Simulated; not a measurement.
## AcP in the NiAs-type structure

Method: PBEsol, scalar-relativistic; no spin polarisation; PAW, 600 eV, Γ-centred 8×8×4 mesh, 0.05 eV Gaussian smearing. The datasets are the program's generated set soft_2.

```
Ac P
1.0
     4.31309    0.00000    0.00000
    -2.15655    3.73525    0.00000
     0.00000    0.00000    7.59598
Ac P
2 2
Cartesian
  0.0000 0.0000 0.0000
  0.0000 0.0000 3.7980
  0.0000 2.4902 1.8990
  2.1565 1.2451 5.6970
```

The start was a prototype's sites filled with these elements, not a measured cell.

Cell and atoms are those of this level's equilibrium.

Path: Γ–M–K–Γ–A–L–H–A | L–M | H–K, with Γ = (0.000, 0.000, 0.000), M = (0.500, 0.000, 0.000), K = (0.333, 0.333, 0.000), A = (0.000, 0.000, 0.500), L = (0.500, 0.000, 0.500), H = (0.333, 0.333, 0.500) in reciprocal vectors of the calculation's cell.

Problem. Is it a metal or an insulator, and if it has a gap, where are the band edges on this path?

Solution. A semimetal or zero-gap crystal: the filled and empty bands only touch or barely overlap.

Bands as a text map, energy in eV from the Fermi level (dashes), each leg drawn with the same width:
```
  2.86 |*  *        ** ****  ** *********              ***           *     
  2.57 |  * **     ***     *    * ** * *            *   *             **   
  2.29 |**   **  **   ****  ****** *  *           *  ***           ********
  2.00 |**  *  **    *    ******     *          ** *    *    ******        
  1.71 |  **           *            * *       **    **** *  *              
  1.43 |            *              *   *******            **               
  1.14 |           *    *         *                        *               
  0.86 |          *      *       *                          *              
  0.57 |         *        *     *                            *             
  0.29 |  ****  *          *   *                              **           
  0.00 |**----**----****----***---------------------------------***-----***
 -0.29 |********* **    *   *****                    *         ****    *   
 -0.57 | *    * ***      * **  * **                 * **     ****     *    
 -0.86 |  *  ***** *      **    *  *******  *****  *    ** **** ***  *     
 -1.14 |  ****    * ** *  **     ***     ***     **    *  *** **   *****   
 -1.43 |****       * ***** ********         **   **   *    ****    *    ***
 -1.71 |   ******   *   ** *                  ***  * *         **** *      
 -2.00 |         *******  *        *                *       **       *  ***
 -2.29 |    ******        *         ***   ********** * *****  **********   
 -2.57 |   *          *  *         *   ***            *    **           ***
 -2.86 |     *      ** **  *     **                          *             
 -3.14 |  *   *  ***            *                             **           
 -3.43 |**     **           ****                                ***        
 -3.71 |                                                                   
 -4.00 |                                                                   
 -4.29 |                                                                   
 -4.57 |                                                                   
 -4.86 |                                                                   
        Γ      M      K      Γ      A      L      H      AL       MH      K
```

Formal charges Ac³⁺, P³⁻ balance and leave closed shells on every ion, yet the run finds no gap: the anions' valence bands overlap the cations' empty bands. Semilocal functionals make gaps too small, by up to about 1 eV in such compounds, so the real crystal may have a narrow gap or be a semimetal.

Scalar-relativistic only: spin–orbit splittings of the heavy atoms' levels are missing.

Run time: a run of the PBEsol single point behind this (4 atoms in its input) needed 39 s on 4 threads (processor not recorded). Launch command: `dft run input.yaml --threads 4 --pin off --max-ram 4096MiB --backend cpu --events-out ev --progress --plain --runs-dir out`. The program was a development build.
